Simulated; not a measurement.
Data:

MgS:
```cif
data_MgS
_chemical_formula_sum 'Mg1 S1'
_space_group_name_H-M_alt 'P 1'
_space_group_IT_number 1
_cell_length_a 3.66408
_cell_length_b 3.66408
_cell_length_c 3.66408
_cell_angle_alpha 60.000
_cell_angle_beta 60.000
_cell_angle_gamma 60.000
loop_
_space_group_symop_operation_xyz
  'x, y, z'
loop_
_atom_site_label
_atom_site_type_symbol
_atom_site_fract_x
_atom_site_fract_y
_atom_site_fract_z
_atom_site_occupancy
Mg1 Mg 0.00000 0.00000 0.00000 1
S1 S 0.50000 0.50000 0.50000 1
```

This is the PBEsol-relaxed structure.

Problem. All from plane-wave PAW PBEsol, unless another level is named. Estimate the electronic dielectric constant ε∞ (DFPT).

Solution. 5.53.

Problem. What about the static dielectric constant ε0 (ions relaxed, cell fixed)?

Solution. 14.8.

Problem. What about the Born charges (a third of the trace)?

Solution. Mg +2.31, S -2.31 e.

Space group Fm-3m (rock salt). The cell was relaxed with PBEsol under the symmetry of its start; phonons on a q-mesh show no instability.

Potentials: the earlier of the program's two PAW sets. The files were generated under PBE; for other functionals the program regenerates the frozen cores, and for LDA and PBEsol the local potential too.
